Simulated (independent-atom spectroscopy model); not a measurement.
**Electron backscattering and penetration of Sr₂Bi₂O₅**

Material: Sr₂Bi₂O₅, density 6.546 g/cm³ (from a DFT-relaxed cell). Simulated by single-scattering Monte Carlo in a thick homogeneous target (6000 tracks per energy, so values carry statistical noise): Dirac partial-wave elastic cross sections of free atoms and continuous slowing down by the Joy-Luo formula, without straggling or secondary electrons. Tracks are followed down to 3 % of the beam energy or 100 eV, whichever is larger.

Input settings:

```yaml
task: "sem"
elements: ["Sr", "Bi", "O"]
counts: [2, 2, 5]
density: 6.546   # g/cm^3
beam_energy: [20, 25, 50]   # keV
tilt: 70   # deg
```

Beam tilt 70° from the normal.

```
beam (keV)  backscatter coefficient  mean exit energy / beam energy  depth holding 99 % of tracks (nm)  median deposition depth (nm)  radius holding 90 % of exits (nm)
        20                     0.65                            0.84                               1300                           320                                730
        25                     0.66                            0.85                               1900                           470                               1000
        50                     0.67                            0.86                               5700                          1500                               3000
```

Run: 1.8 s of CPU time on 1 thread of Intel(R) Xeon(R) Processor @ 2.60GHz (shared host), peak memory 0.87 GiB.
